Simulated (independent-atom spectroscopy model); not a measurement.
**X-ray reflectivity of WO₃ / SiO₂**

Simulated: specular X-ray reflectivity by Parratt recursion with Névot-Croce roughness and Henke factors; no beam divergence or background; θ is the grazing angle of incidence, not 2θ. Photon energy 8047.8 eV; layers from the top.

| layer | density (g/cm³) | thickness (nm) | roughness of its top (nm) |
| --- | --- | --- | --- |
| WO₃ | 6.85 | 20 | 0.75 |
| SiO₂ | 2.2 | substrate | 0.23 |

```csv
θ (°),log₁₀ R
0.1,-0.02
0.15,-0.03
0.2,-0.04
0.25,-0.06
0.3,-0.11
0.35,-0.32
0.4,-1.52
0.45,-1.18
0.5,-1.43
0.55,-2.60
0.6,-2.08
0.65,-1.95
0.7,-2.44
0.75,-3.69
0.8,-2.64
0.85,-2.56
0.9,-3.04
0.95,-4.86
1,-3.22
1.05,-3.05
1.1,-3.43
1.15,-5.35
1.2,-3.81
1.25,-3.50
1.3,-3.73
1.35,-4.70
1.4,-4.41
1.45,-3.93
1.5,-4.02
1.55,-4.59
1.6,-4.90
1.65,-4.36
1.7,-4.31
1.75,-4.65
1.8,-5.08
1.85,-4.76
1.9,-4.62
1.95,-4.79
2,-5.13
2.05,-5.08
```

The reflectivity stays below one half from 0.35° on. Away from its ends the grid shows 9 minima deeper than 0.02 in log₁₀ R, and log₁₀ R is -5.1 at 2.05°.
